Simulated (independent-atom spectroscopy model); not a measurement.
**ZrGeRu: ion backscattering**

Material: ZrGeRu, density 8.883 g/cm³ (from a DFT-relaxed cell). Simulated ion backscattering from a thin film (Rutherford cross sections with L'Ecuyer screening, mean atomic weights, no energy loss or resonances); ideal resolution, and atoms about as light as the ion give no peak.

Conditions: 1 MeV ⁴He ions, scattering angle 170°.

```
energy (keV)  assignment  relative intensity  kinematic factor  cross section (b/sr)
         803          Ge                53.0            0.8033                  5.30
         840          Zr                82.7            0.8401                  8.27
         854          Ru               100.0            0.8545                  10.0
```
